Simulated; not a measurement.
Question: ZnAu (CsCl type, Pm-3m) is relaxed with the unnamed program at the PBE level (PAW). What lattice parameters of the conventional cell result?

Answer: a = 3.187 Å.

The cell was relaxed with PBE under the symmetry of its start; of distortions, only those at the zone centre were tested. Scalar-relativistic: spin–orbit coupling is off unless named, which matters more the heavier the elements.

Potentials: the later of the program's two PAW sets.
